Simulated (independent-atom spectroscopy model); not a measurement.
Calculated for a thin film: kinematic factor at the mean atomic weight, Rutherford cross section in the laboratory frame with L'Ecuyer screening, area = atoms × cross section. Energy loss, isotope splitting and nuclear resonances are left out, resolution is ideal, and atoms about as light as the ion give no peak. Conditions: 1 MeV ⁴He ions, scattering angle 150°.

Question: Which composition gives this spectrum?

```tsv
energy (keV)	relative intensity
450	5.3
829	84.9
843	100.0
```

In this model the signal per atom, relative to the largest, is 0.0526 for the peak at 450, 0.849 for the peak at 829, 1.00 for the peak at 843.

A. SrBrF
B. Sr₂Br₂F₃
C. Sr₂Br₂F
D. Sr₂Br₃F₂

Answer: A. Assignments: 450 F, 829 Br, 843 Sr. Intensity over signal per atom gives F 5.3/0.0526 ≈ 100, Br 84.9/0.849 ≈ 100, Sr 100.0/1.00 ≈ 100, in the ratio 1 : 1 : 1.
